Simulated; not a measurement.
SiO$_{2}$:
```
SiO2
1.0
    2.62441     0.00000     0.00000
   -1.31220     2.27280     0.00000
    0.00000     0.00000    11.65250
Si O
2 4
Direct
  0.33333   0.66667   0.25000
  0.66667   0.33333   0.75000
  0.33333   0.66667   0.65668
  0.66667   0.33333   0.15668
  0.66667   0.33333   0.34332
  0.33333   0.66667   0.84332
```

Relaxed with PBE. Special points in fractions of this cell's reciprocal vectors: Γ (0.000, 0.000, 0.000); M (0.500, 0.000, 0.000); K (0.333, 0.333, 0.000); A (0.000, 0.000, 0.500); L (0.500, 0.000, 0.500); H (0.333, 0.333, 0.500).

List the band energies nearest the valence-band maximum at these points for the unnamed program at the PBE level (PAW).

In eV from the valence-band maximum; about four levels below and three above (degenerate sets whole), none deeper than 8.9 eV; points with the same levels are listed once.

```
k                              below                above
-  ---------------------------------  -------------------
Γ            -0.65 -0.65 -0.65 -0.65       3.19 3.46 8.38
M            -1.76 -1.76 -0.17 -0.09       4.00 4.05 6.55
K        -4.06 -4.06 -4.06 0.00 0.00  5.49 5.54 7.72 7.72
A            -0.65 -0.65 -0.65 -0.65  3.33 3.33 8.64 8.64
L            -1.76 -1.76 -0.13 -0.13  4.02 4.02 6.63 6.63
H  -4.07 -4.07 -4.06 -4.06 0.00 0.00  5.52 5.52 7.72 7.72
```

Space group P6_3/mmc. The cell is a constructed one: a structure type filled with these elements; the Crystallography Open Database files this formula in space group No. 194, but the cells were not matched. It is not the phase usual at ambient conditions (space group No. 92, 152, 154). The cell was relaxed with PBE under the symmetry of its start; whether a distortion lowers the energy is not shown. The volume moved by 58 % from the start of the relaxation. A crystal of weakly bound layers computed without a dispersion correction: the cell and the soft elastic constants depend strongly on that.

Potentials: the later of the program's two PAW sets.
